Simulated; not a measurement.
The relaxed structure here is a generated cell of Li3PO4: the first start was made by placing the elements on the sites of a structure type, and the end was not matched to a known phase here, so it may be hypothetical.

A relaxed structure of Li3PO4. Space group Im-3m (No. 229), AFLOW prototype AB4C3_cI16_229_a_c_b (as in CrFe4Ni3). These are PBE (plane waves to 420 eV, PAW, scalar-relativistic) values and carry that method's errors.

```cif
data_Li6O8P2
_chemical_formula_sum 'P2 O8 Li6'
_space_group_name_H-M_alt 'Im-3m'
_space_group_IT_number 229
_space_group_name_Hall '-I 4 2 3'
_cell_length_a 5.01090
_cell_length_b 5.01090
_cell_length_c 5.01090
_cell_angle_alpha 90.000
_cell_angle_beta 90.000
_cell_angle_gamma 90.000
loop_
_atom_site_label
_atom_site_type_symbol
_atom_site_symmetry_multiplicity
_atom_site_Wyckoff_symbol
_atom_site_fract_x
_atom_site_fract_y
_atom_site_fract_z
_atom_site_occupancy
P1 P 2 a 0.00000 0.00000 0.00000 1
O1 O 8 c 0.25000 0.25000 0.25000 1
Li1 Li 6 b 0.00000 0.00000 0.50000 1
```
(The calculation used a cell of 8 atoms; values per cell refer to that cell.)

```json
{
 "volume_per_atom": "7.86 Å³",
 "density": "3.06 g/cm³",
 "band_gap": "no gap (metallic)",
 "Density of states at the Fermi level": "about 0.55 states/eV/atom (0.05 eV Fermi–Dirac broadening, 13×13×13 k-mesh)",
 "shortest_distances": "O–P 2.17 Å; Li–O 2.17 Å; Li–P 2.51 Å; O–O 2.51 Å",
 "k-mesh": "13×13×13"
}
```

Band energies at high-symmetry points (eV from the Fermi level; labels of this space group; no spin-orbit coupling), from −5 eV up to 1.8 eV:

```
point                                                                energies
-----  ----------------------------------------------------------------------
Γ                         -4.33 -4.33 -4.33 -0.91 -0.91 -0.91 -0.29 0.59 0.59
H           -3.63 -3.63 -3.63 -0.49 -0.49 -0.49 0.13 0.13 0.13 1.12 1.12 1.12
N            -4.45 -3.82 -3.40 -2.88 -2.85 -2.72 -2.12 -1.52 -0.21 -0.16 0.19
P      -4.83 -4.83 -4.83 -2.48 -2.48 -2.48 -2.38 -2.38 -2.13 -2.13 -2.13 1.01
```

No spin polarisation in the result.

The run could not lose the symmetry of its start, so the end can be a saddle point.

All atoms sit on sites fixed by symmetry, so only the cell could relax.
